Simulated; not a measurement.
K3IO (anti-perovskite, Pm-3m), DFT-LDA with PAW potentials. The conduction-band minimum lies at Γ, with 1 equivalent valley. Second derivatives d²E/dk² of the lowest band at one valley (eV·Å²), along Cartesian directions:

```tsv
direction	d²E/dk²
[100]	25.36
[010]	25.36
[001]	25.36
[110]	25.36
[101]	25.36
[011]	25.36
```

Question: Find the principal effective masses, the density-of-states mass and the conductivity mass.

Answer: Off-diagonal terms follow from H_xy = H[110] − (H_xx + H_yy)/2, and m*/mₑ = 7.620 eV·Å² over each eigenvalue: 0.30, 0.30, 0.30. One valley's DOS mass (m₁m₂m₃)^(1/3) = 0.30, conductivity mass 3/(Σ 1/mᵢ) = 0.30 mₑ.

Question: What effective density of states Nc follows at 300 K for parabolic valleys?

Answer: Nc = 2.509e19 × 1 × (0.30)^(3/2) ≈ 4.1e18 cm⁻³.

Question: With the computed static dielectric constant 8.86 (mean of the diagonal), estimate a hydrogenic donor's binding energy and radius.

Answer: E = 13.606 eV × 0.30/8.86² ≈ 52 meV; a = 0.529 Å × ε/m* ≈ 16 Å. Semilocal masses tend to be too small where the gap is.

The workflow started from a Materials Project entry (that database holds measured and hypothetical structures alike); the Crystallography Open Database files this formula in space group No. 221, but the cells were not matched. Its standing as an ambient phase is unchecked. The cell was relaxed with LDA under the symmetry of its start; phonons on a q-mesh show no instability. Spin–orbit coupling is left out wherever it is not named.

Potentials: the later of the program's two PAW sets.
